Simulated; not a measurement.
Formation energies at 0 K from PBE (plane waves, PAW), against the elements in the same set-up, with no fitted corrections:

```json
[
 {"phase": "MoN2, P4/mbm (Mo on 2a, N on 4h)", "ΔH_f (eV/atom)": "0.125"},
 {"phase": "Mo2N, anti-anatase", "ΔH_f (eV/atom)": "-0.263"}
]
```

**Question.** Is MoN, NiAs type stable against these phases and the elements? Estimate its formation energy too.

**Answer.** Its ΔH_f is -0.380 eV/atom. The lowest competing mixture is 0.75 Mo2N + 0.25 N (fractions of atoms) at -0.197 eV/atom, so it lies 183 meV/atom below it and is stable within this set. The full set behind this holds at least three quarters of the ordered compounds of these elements in the selection from the Crystallography Open Database that was checked; others could change the result.

Standing as an ambient phase not checked: MoN, NiAs type; MoN2, P4/mbm (Mo on 2a, N on 4h); Mo2N, anti-anatase. All cells were relaxed under the symmetry of their starts (and spin orders); stability against distortions was not tested throughout. The anti-anatase Mo2N cell has an imaginary phonon at Γ (54i cm⁻¹), so it is a symmetry-held saddle at this level, and a distorted cell would lie somewhat lower and narrow the margin. Rows with no word on spin ran without spin polarisation. Spin–orbit coupling is left out wherever it is not named.

Potentials: the later of the program's two PAW sets.

Formation energies count from the lowest solids of the elements computed at the same level, not from gases.
